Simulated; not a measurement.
ZnS (NiAs type, space group No. 194) at seven volumes, plane-wave PAW r²SCAN, shape and atoms relaxed at each. One row is withheld.

```json
[
 {"V (Å³/atom)": "14.927", "P (GPa)": "11.32", "gap on the k-mesh (eV)": "0.72"},
 {"V (Å³/atom)": "15.419", "P (GPa)": "6.92", "gap on the k-mesh (eV)": "0.77"},
 {"V (Å³/atom)": "15.912", "P (GPa)": "3.18", "gap on the k-mesh (eV)": "0.80"},
 {"V (Å³/atom)": "16.404", "P (GPa)": "0.00", "gap on the k-mesh (eV)": "0.82"},
 {"V (Å³/atom)": "16.896", "P (GPa)": "-2.70", "gap on the k-mesh (eV)": "0.84"},
 {"V (Å³/atom)": "17.388", "P (GPa)": "?", "gap on the k-mesh (eV)": "?"},
 {"V (Å³/atom)": "17.880", "P (GPa)": "-6.94", "gap on the k-mesh (eV)": "0.86"}
]
```

Q: Fit the shown pressures and predict the withheld one.

A: P = (3/2)B₀(x^(7/2) − x^(5/2))[1 + (3/4)(B′ − 4)(x − 1)] with x = (V₀/V)^(2/3). Least squares on the six rows gives V₀ = 16.404 Å³/atom, B₀ = 97.4 GPa, B′ = 4.40. At V = 17.388, x = 0.9619 and P = -4.99 GPa. The run itself gave -4.99 GPa.

Q: Do the same for the gap.

A: A parabola in y = ln(V/V₀) gives E_g = 0.82 + (0.7)y + (-4)y² eV; at y = 0.0583 that is 0.85 eV. The run gave 0.86 eV.

Space group P6_3/mmc (NiAs type). The cell is a constructed one: a structure type filled with these elements; neither database checked (COD, Materials Project) lists it. It is not the phase usual at ambient conditions (space group No. 186, 216). The cell was relaxed with r²SCAN under the symmetry of its start; its stability against distortions is not shown here.

Potentials: the later of the program's two PAW sets.
